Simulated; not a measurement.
A relaxed structure of Hf3N4. Computed with r2SCAN (plane waves to 500 eV, PAW, scalar-relativistic).

```cif
data_Hf3N4
_chemical_formula_sum 'Hf3 N4'
_space_group_name_H-M_alt 'P 1'
_space_group_IT_number 1
_cell_length_a 4.82913
_cell_length_b 4.82913
_cell_length_c 4.82913
_cell_angle_alpha 95.093
_cell_angle_beta 95.093
_cell_angle_gamma 95.093
loop_
_space_group_symop_operation_xyz
  'x, y, z'
loop_
_atom_site_label
_atom_site_type_symbol
_atom_site_fract_x
_atom_site_fract_y
_atom_site_fract_z
_atom_site_occupancy
Hf1 Hf 0.00000 0.00000 0.50000 1
Hf2 Hf 0.50000 0.00000 0.00000 1
Hf3 Hf 0.00000 0.50000 0.00000 1
N1 N 0.09419 0.09419 0.09419 1
N2 N 0.90581 0.90581 0.90581 1
N3 N 0.57707 0.57707 0.57707 1
N4 N 0.42293 0.42293 0.42293 1
```

Question: Determine the symmetry and give the standard cell with its independent sites.

Answer: Space group R-3m, hexagonal axes (No. 166); a = b = 7.126 Å, c = 7.586 Å, α = β = 90.00°, γ = 120.00°

```tsv
atom	site	symmetry	x	y	z
Hf	9d	.2/m	0.5000	0.5000	0.5000
N	6c	3m	0.0000	0.0000	0.0942
N	6c	3m	0.0000	0.0000	0.4229
```

Question: Give the shortest distances between elements (the closest pairs, up to four, under 3.6 Å).

Answer: N–N 1.17 Å; Hf–N 2.13 Å; Hf–Hf 3.26 Å.

| Item | Result |
|---|---|
| Volume per atom | 15.89 Å³ |
| Band gap | no gap (metallic) |
| Density of states at the Fermi level | about 0.79 states/eV/atom (0.05 eV Fermi–Dirac broadening, 10×10×10 k-mesh) |

The relaxed cell holds bonded N–N pairs (1.17 Å). The run was not spin-polarised, so magnetism was not tested.

The run could not lose the symmetry of its start.

The first start was generated by a random draw of sites in a space group. Materials Project lists a structure of Hf3N4 in the same space group, R-3m (No. 166); the sites were not compared with it, nor with measured phases.
